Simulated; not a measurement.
# ZnS: computed property card

ZnS:
```
CELL_PARAMETERS angstrom
      1.89189     1.09228     9.29986
     -1.89189     1.09228     9.29986
      0.00000    -2.18457     9.29986
ATOMIC_POSITIONS crystal
  Zn 0.00001 0.00001 0.00001
  Zn 0.77770 0.77770 0.77770
  Zn 0.55543 0.55543 0.55543
  S  0.91674 0.91674 0.91674
  S  0.47217 0.47217 0.47217
  S  0.69460 0.69460 0.69460
```

Space group R3m (No. 160); conventional cell a = 3.7838 Å, b = 3.7838 Å, c = 27.8996 Å, α = 90.00°, β = 90.00°, γ = 120.00°.

Method: DFT-PBEsol with PAW potentials. The cell and atoms are relaxed at this level. Other levels are named where they apply.

Cell and energy:

```yaml
volume_per_atom: 19.22 Å³
density: 4.21 g/cm³
Formation energy from the elements (no fitted shifts): -0.82 eV/atom
```

Electronic structure:

```yaml
band_gap: 2.13 eV (direct)
valence_band_maximum: at Γ
conduction_band_minimum: at Γ
electron_effective_mass: 0.16, 0.18, 0.18 mₑ (principal values)
Hole effective mass, band 1 of 2 at the edge: 1.4 along x, 1.5 along z (mₑ)
Hole effective mass, band 2 of 2 at the edge: 0.17 along x, 1.5 along z (mₑ)
HSE06 gap on the PBEsol cell: 3.51 eV
```

Mechanics:

```yaml
Bulk modulus (Birch–Murnaghan fit): 78.6 GPa
Pressure derivative B′: 4.4
```

Dielectric response:

```yaml
Electronic dielectric constant ε∞ (DFPT): 6.02 (xx = yy), 6.10 (zz)
Born charges (a third of the trace): Zn +1.92 to +1.94, S -1.93 e
Largest static χ(2) component: 27 pm/V
```

The first step of the workflow began from a Materials Project structure, measured or hypothetical; the Crystallography Open Database files this formula in space group No. 160, but the cells were not matched. It is not the phase usual at ambient conditions (space group No. 186, 216). The PBEsol relaxation kept the symmetry of its start; whether a distortion lowers the energy is not shown. The references are the lowest solids computed at this level, not always the standard phases.

Potentials: the later of the program's two PAW sets.
